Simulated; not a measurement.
# AcS in the PtS-type structure

Level of theory: DFT, PBE with spin–orbit coupling, two-component spinors; plane waves to 600 eV with PAW datasets, 8×8×6 k-mesh, Gaussian smearing of 0.05 eV. The datasets are the program's generated set soft_2.

```
Ac S
1.0
     4.53328    0.00000    0.00000
     0.00000    4.53328    0.00000
     0.00000    0.00000    7.53478
Ac S
2 2
Direct
  0.00000 0.50000 0.00000
  0.50000 0.00000 0.50000
  0.00000 0.00000 0.25000
  0.00000 0.00000 0.75000
```

The start was a prototype's sites filled with these elements, not a measured cell.

The pressure at this geometry is -0.1 GPa.

Question: Which orbitals carry the states at the Fermi level, and how many states are there?

Answer: Within 0.1 eV of it: Ac 6d 75 %, Ac 7s 14 % (shares among the projected shells). The density of states at the Fermi level is about 2.4 states/eV per cell, averaged over 0.3 eV.

Density of states (tetrahedra, averaged over 0.4 eV; states/eV per cell of 4 atoms; energy in eV from the Fermi level; projections on Löwdin-orthogonalised atomic orbitals, summed over sites):

| E | total | S 3p | Ac 6d | Ac 7s | Ac 5f j=7/2 | Ac 5f j=5/2 |
| --- | --- | --- | --- | --- | --- | --- |
| -5.65 | 0.0 | 0.0 | 0.0 | 0.0 | 0.0 | 0.0 |
| -5.25 | 0.3 | 0.2 | 0.1 | 0.0 | 0.0 | 0.0 |
| -4.85 | 1.3 | 0.9 | 0.3 | 0.1 | 0.0 | 0.0 |
| -4.45 | 6.5 | 4.4 | 1.2 | 0.6 | 0.1 | 0.1 |
| -4.05 | 6.4 | 4.5 | 1.4 | 0.1 | 0.1 | 0.1 |
| -3.65 | 5.2 | 3.9 | 0.8 | 0.1 | 0.1 | 0.1 |
| -3.25 | 5.3 | 4.1 | 0.6 | 0.0 | 0.2 | 0.1 |
| -2.85 | 4.9 | 4.0 | 0.3 | 0.0 | 0.2 | 0.2 |
| -2.45 | 0.0 | 0.0 | 0.0 | 0.0 | 0.0 | 0.0 |
| -2.05 | 0.0 | 0.0 | 0.0 | 0.0 | 0.0 | 0.0 |
| -1.65 | 0.1 | 0.0 | 0.1 | 0.1 | 0.0 | 0.0 |
| -1.25 | 0.5 | 0.0 | 0.2 | 0.2 | 0.0 | 0.0 |
| -0.85 | 1.1 | 0.1 | 0.6 | 0.4 | 0.0 | 0.0 |
| -0.45 | 2.1 | 0.1 | 1.5 | 0.5 | 0.0 | 0.0 |
| -0.05 | 2.4 | 0.1 | 1.7 | 0.3 | 0.1 | 0.0 |
| 0.35 | 1.8 | 0.0 | 1.2 | 0.3 | 0.1 | 0.1 |
| 0.75 | 1.8 | 0.1 | 1.1 | 0.2 | 0.1 | 0.1 |
| 1.15 | 7.4 | 0.5 | 5.2 | 0.3 | 0.5 | 0.4 |
| 1.55 | 4.0 | 0.2 | 2.8 | 0.1 | 0.3 | 0.3 |
| 1.95 | 4.1 | 0.1 | 2.9 | 0.2 | 0.3 | 0.3 |

A formal count (Ac³⁺, S²⁻) leaves 1 electron a formula unit beyond the anions' closed shells. It goes into the bands above the anion p states, which fits the metal found.

Wall times with 4 atoms in the input: PBE single point, 88 s; PBE single point with spin-orbit coupling, 2.3 min. They ran on 2 threads (processor not recorded). Each time covers all that its run computed. The program was a development build.
